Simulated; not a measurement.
CdCl2 in space group R-3m (No. 166; Cd on 3a, Cl on 6c), r²SCAN (plane waves, PAW), all energies at zero smearing, with the estimated change up to a 700 eV cutoff added, with one set of potentials and settings (totals compare only within such a set). Cell of 3 atoms (1 Cd, 2 Cl): -10439.353 eV.

| element | reference phase | E (eV/atom) |
|---|---|---|
| Cd | P6_3/mmc, 2 atoms in the cell | -8268.1834 |
| Cl | Cmce, 4 atoms in the cell | -1083.6259 |

Formation energy per atom, worked out: (-10439.353 − 1×(-8268.1834) − 2×(-1083.6259))/3 = -1.306 eV/atom (-126 kJ per mol of atoms), at 0 K, without zero-point energy or fitted corrections.

The workflow started from a Materials Project entry (that database holds measured and hypothetical structures alike); the Crystallography Open Database files this formula in space group No. 166, but the cells were not matched. Its standing as an ambient phase is unchecked. The r²SCAN relaxation kept the symmetry of its start; its stability against distortions is not shown here. A crystal of weakly bound layers computed without a dispersion correction: the cell and the soft elastic constants depend strongly on that. The references are the lowest solids computed at this level, not always the standard phases (solids in place of the gases).

Potentials: the later of the program's two PAW sets.
